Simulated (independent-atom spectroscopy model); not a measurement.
## X-ray reflectivity of TiN / GaAs

Simulated: specular X-ray reflectivity by Parratt recursion with Névot-Croce roughness and Henke factors; no beam divergence or background; θ is the grazing angle of incidence, not 2θ. Photon energy 6930.3 eV; layers from the top.

```tsv
layer	density (g/cm³)	thickness (nm)	roughness of its top (nm)
TiN	5.01	6.99	0.9
GaAs	5.32	substrate	0.27
```

(θ (°), log₁₀ R): (0.100, -0.02), (0.150, -0.03), (0.200, -0.05), (0.250, -0.07), (0.300, -0.10), (0.350, -0.21), (0.400, -0.88), (0.450, -1.25), (0.500, -1.52), (0.550, -1.75), (0.600, -1.97), (0.650, -2.18), (0.700, -2.38), (0.750, -2.59), (0.800, -2.79), (0.850, -2.98), (0.900, -3.15), (0.950, -3.31), (1.000, -3.44), (1.050, -3.56), (1.100, -3.67), (1.150, -3.77), (1.200, -3.88), (1.250, -4.00), (1.300, -4.13), (1.350, -4.28), (1.400, -4.45), (1.450, -4.63), (1.500, -4.83), (1.550, -5.05), (1.600, -5.25), (1.650, -5.41), (1.700, -5.52), (1.750, -5.58), (1.800, -5.62), (1.850, -5.65), (1.900, -5.71), (1.950, -5.79), (2.000, -5.90), (2.050, -6.05)

The reflectivity stays below one half from 0.4° on. Away from its ends the grid shows no minima deeper than 0.02 in log₁₀ R, and log₁₀ R is -6.0 at 2.05°.
